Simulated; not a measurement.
YNi$_{2}$:
```xyz
6
Lattice="0.0000 3.5933 3.5933 3.5933 0.0000 3.5933 3.5933 3.5933 0.0000" Properties=species:S:1:pos:R:3 pbc="T T T"
Ni     0.8983     0.8983     0.8983
Ni     0.8983     2.6950     2.6950
Ni     2.6950     2.6950     0.8983
Ni     2.6950     0.8983     2.6950
Y      3.5933     3.5933     3.5933
Y      5.3900     5.3900     5.3900
```

Relaxed with PBE. Special points in fractions of this cell's reciprocal vectors: Γ (0.000, 0.000, 0.000); X (0.500, 0.000, 0.500); U (0.625, 0.250, 0.625); K (0.375, 0.375, 0.750); L (0.500, 0.500, 0.500); W (0.500, 0.250, 0.750).

Problem. List the band energies nearest the Fermi level at these points for plane-wave PAW PBE.

Solution. In eV from the Fermi level; about four levels below and three above (degenerate sets whole), none deeper than 8.9 eV; points with the same levels are listed once.

```csv
k,below,above
Γ,-0.13 -0.13 -0.13 -0.07 -0.07 -0.07,0.67 1.63 1.63 1.63
X,-0.90 -0.90 -0.90 -0.90 -0.05 -0.05,1.28 1.28 1.87 1.87
U,-1.09 -0.84 -0.67 -0.26,0.34 0.98 1.59
L,-1.01 -1.01 -0.82 -0.82 -0.07,0.67 0.67 0.68
W,-0.71 -0.71 -0.09 -0.09,1.36 1.36 1.69 1.69
```

Space group Fd-3m (cubic Laves (MgCu2 type)). The workflow started from an entry of the Crystallography Open Database (COD). Whether it is the stable phase at ambient conditions was not checked. The cell was relaxed with PBE under the symmetry of its start; whether a distortion lowers the energy is not shown. The workflow began spin-polarised and lost its moments. Scalar-relativistic: spin–orbit coupling is off unless named, which matters more the heavier the elements.

Potentials: the later of the program's two PAW sets.
